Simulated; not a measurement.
A comparison from first-principles data. For a tunnel junction or a leaky gate film, the slowest evanescent state at the electrodes' Fermi level sets the resistance.

The yardstick is sapphire. The Fermi level is put at mid-gap. Of the planes computed for each crystal, the one with the slowest decay is listed. Wanted: the thickness for 6 decades of attenuation, and how many decades a 1.5 nm film gains over the reference.

Computed with a plane-wave PAW program, with an older set of its potentials. plane, in the cell as filed, gap, decay constant k, slowest state: r²SCAN, complex band structure, on cells taken as filed or relaxed beforehand.

Not checked to be the ambient phase: BaTiO3 (Amm2, oS10); 6H-SiC; SiO2 (P2₁2₁2₁, oP24). No claim is made that these are known or stable phases: MgO (P6₃mc, hP4). Cells under pressure at the level used (negative: too large): sapphire −7 GPa, AlN −4 GPa. Spin–orbit coupling is left out unless named; no shift is given for ZnSnP2, CdS, BaTiO3 (Amm2, oS10), α-Ga2O3, ZnSe, CdSe.

```tsv
crystal	plane, in the cell as filed	gap on the mesh (eV)	k at mid-gap (1/Å)	planes computed	slowest state
ZnSnP2 (chalcopyrite)	(100)	1.26	0.086	1	at Γ
CdS (zinc blende)	(110)	1.53	0.120	1	at Γ
BaTiO3 (Amm2, oS10)	(100)	2.56	0.290	1	at Γ
6H-SiC	(001)	2.39	0.226	1	at Γ
α-Ga2O3	(100)	3.50	0.252	1	at Γ
lonsdaleite	(111)	3.59	0.313	1	at Γ
SiO2 (P2₁2₁2₁, oP24)	(010)	6.38	0.529	2	at Γ
ZnSe (zinc blende)	(110)	1.87	0.119	1	at Γ
ZnS (wurtzite)	(001)	2.79	0.176	1	at Γ
MgO (P6₃mc, hP4)	(100)	4.15	0.340	1	at Γ
CdSe (wurtzite)	(001)	1.09	0.081	1	at Γ
sapphire (α-Al2O3), reference	(100)	6.76	0.394	1	at Γ
AlN (wurtzite)	(100)	4.68	0.300	1	at Γ
```

Working rules: decades per nm = 2k × 10 Å/ln 10 = 8.686 k; thickness = 6/(decades per nm); extra decades of a 1.5 nm film = 1.5 × (row − reference).

Problem. Compute decades per nm, thickness and decades beyond the reference for 6H-SiC, showing the steps.

Solution. 
decades per nm: 8.686 × 0.226 = 1.963; thickness: 6/1.963 = 3.06 nm; decades beyond the reference: 1.5 × (1.963 − 3.422) = −2.2.

Problem. Which order results for decades per nm (highest first)?

Solution. The same steps for every row:

| crystal | decades per nm | thickness (nm) | decades beyond the reference |
|---|---|---|---|
| ZnSnP2 (chalcopyrite) | 0.747 | 8.03 | −4.0 |
| CdS (zinc blende) | 1.042 | 5.76 | −3.6 |
| BaTiO3 (Amm2, oS10) | 2.519 | 2.38 | −1.4 |
| 6H-SiC | 1.963 | 3.06 | −2.2 |
| α-Ga2O3 | 2.189 | 2.74 | −1.8 |
| lonsdaleite | 2.719 | 2.21 | −1.1 |
| SiO2 (P2₁2₁2₁, oP24) | 4.595 | 1.31 | 1.8 |
| ZnSe (zinc blende) | 1.034 | 5.80 | −3.6 |
| ZnS (wurtzite) | 1.529 | 3.92 | −2.8 |
| MgO (P6₃mc, hP4) | 2.953 | 2.03 | −0.7 |
| CdSe (wurtzite) | 0.704 | 8.52 | −4.1 |
| sapphire (α-Al2O3), reference | 3.422 | 1.75 | 0.0 |
| AlN (wurtzite) | 2.606 | 2.30 | −1.2 |

By decades per nm (highest first): SiO2 (P2₁2₁2₁, oP24) (4.595 ± 0.28), sapphire (3.422 ± 0.21), MgO (P6₃mc, hP4) (2.953 ± 0.18) ≈ lonsdaleite (2.719 ± 0.16) ≈ AlN (2.606 ± 0.16) ≈ BaTiO3 (Amm2, oS10) (2.519 ± 0.15), α-Ga2O3 (2.189 ± 0.13), 6H-SiC (1.963 ± 0.12), ZnS (1.529 ± 0.092), CdS (1.042 ± 0.063) ≈ ZnSe (1.034 ± 0.062), ZnSnP2 (0.747 ± 0.045) ≈ CdSe (0.704 ± 0.042). The ± follows from allowances picked for this note (decay constant k 6 %), carried to first order and added in quadrature; ≈ joins neighbours closer than their two ± added in quadrature. At the edge of that rule, so that a last digit could turn the call: lonsdaleite and MgO (P6₃mc, hP4). 1 of the 12 others clearly beat the reference on this figure.

Problem. How does decay constant k vary with gap across these crystals?

Solution. Decay constant k rises with gap in these rows (rank correlation 0.95 over 13 rows). The usual reason: in a two-band picture k at mid-gap grows as the square root of gap times mass.

The gaps are the functional's own, as a rule smaller than measured ones, and k shrinks with them; planes not computed could decay more slowly; interface matching and symmetry filtering by the electrodes are not included. Where several phases of a formula are at hand, those over 0.1 eV/atom above the lowest were not drawn (by r²SCAN where it compared them, else by the largest value; a layered or molecular lowest phase counts only with a dispersion term); other phases could lie lower still. Crystals of Pb, Bi, Tl or Hg, those whose gap spin–orbit coupling moves by over 0.3 eV, and those of Te, I or Sb with no such test at hand were not drawn. The rows are a sample and no shortlist: familiar crystals first, some related and some not, whatever their agreement with measurement; tables with many equal figures were not kept. Limits of the draw: gap over 1 eV, no layered crystals, primitive or conventional cells alone; no unfamiliar magnets, and cubic perovskites only if shown or known to be stable. As a rule kept out of such tables: 4f compounds, open-shell compounds run without a Hubbard term, cells found unstable in the tests at hand, cells close to a higher symmetry, and runs set to a pressure or over 12 % in volume from the crystal's fullest run.
